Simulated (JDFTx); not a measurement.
Pb(0001) slab cut from bulk Pb (space group P6_3/mmc, indices of the conventional cell, lattice of the Materials Project entry mp-20745, not re-optimised): 4 atoms in 4 planes, a 1x1 cell of 10.44 Å² (|a| = 3.472, |b| = 3.472 Å), 8.8 Å between the outermost planes, cell height 25.0 Å, 8×8×1 k mesh, Fermi smearing 0.01 Ha, no spin polarisation. This isn't the element's usual form at ambient conditions.

Profiles through the double layer of this slab, charged, in linear PCM (GLSSA13), water, 1 M NaF; PBE, GBRV ultrasoft potentials, plane waves to 20/100 Ha, a modified build of JDFTx. z is the height above the outermost atoms, φ the plane-averaged electrostatic potential energy of an electron (zero in the bulk liquid), ρ_b the bound charge of solvent and ions, s the cavity shape function (0 in the solid, 1 in the liquid).

```
z (Å)  n (e/Å³)     s  φ (eV)  ρ_b (10⁻³ e/Å³)
-----  --------  ----  ------  ---------------
0.94     0.1769  0.00  -2.286            -0.01
1.40     0.0507  0.00  -1.332            -0.64
1.87     0.0152  0.00  -0.311            -5.34
2.33     0.0048  0.16  -0.031            -1.59
2.79     0.0016  0.78  -0.017             1.38
3.26     0.0005  0.99  -0.014             0.57
3.72     0.0002  1.00  -0.012             0.19
4.18     0.0001  1.00  -0.010             0.06
4.64     0.0000  1.00  -0.009             0.02
5.11     0.0000  1.00  -0.007             0.00
5.57     0.0000  1.00  -0.006             0.00
6.03     0.0000  1.00  -0.005             0.00
6.50     0.0000  1.00  -0.005             0.00
6.96     0.0000  1.00  -0.004             0.00
7.42     0.0000  1.00  -0.003             0.00
7.89     0.0000  1.00  -0.003             0.00
```

### Question
Is the electrode positively or negatively charged, and roughly by how much?

### Answer
Positively: σ = 4.0 μC/cm² per face. The liquid's bound charge is of the opposite sign overall, and far from the surface φ decays with the screening length (3.0 Å).
